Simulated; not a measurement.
Data:

MgIn2O4:
```yaml
crystal:
  lattice:
    - [-2.38544, 2.38544, 4.94815]
    - [2.38544, -2.38544, 4.94815]
    - [2.38544, 2.38544, -4.94815]
  atoms:
    - { symbol: In, position: [0.50000, 0.50000, 0.00000] }
    - { symbol: In, position: [0.25000, 0.75000, 0.50000] }
    - { symbol: Mg, position: [0.00000, 0.00000, 0.00000] }
    - { symbol: O, position: [0.32926, 0.84556, 0.95299] }
    - { symbol: O, position: [0.89257, 0.37627, 0.04701] }
    - { symbol: O, position: [0.15444, 0.10743, 0.48370] }
    - { symbol: O, position: [0.62373, 0.67074, 0.51630] }
```

This is the PBEsol-relaxed structure. Tensor components refer to the Cartesian frame of this cell.

Question: All from PBEsol in a plane-wave PAW code, unless another level is named. Give the piezoelectric stress constants (proper, relaxed ions, C/m²).

Answer: e14 = e25 = -0.47, e15 = -0.11, e24 = 0.11, e31 = -0.06, e32 = 0.06, e36 = -0.53.

Question: And the bulk modulus (Birch–Murnaghan fit)?

Answer: 66.8 GPa.

Space group I-4. The cell is a constructed one: a structure type filled with these elements; neither database checked (COD, Materials Project) lists it. Whether it is the stable phase at ambient conditions was not checked. The PBEsol relaxation kept the symmetry of its start. At this level the phase is mechanically unstable.

Potentials: the earlier of the program's two PAW sets. The files were generated under PBE; for other functionals the program regenerates the frozen cores, and for LDA and PBEsol the local potential too.
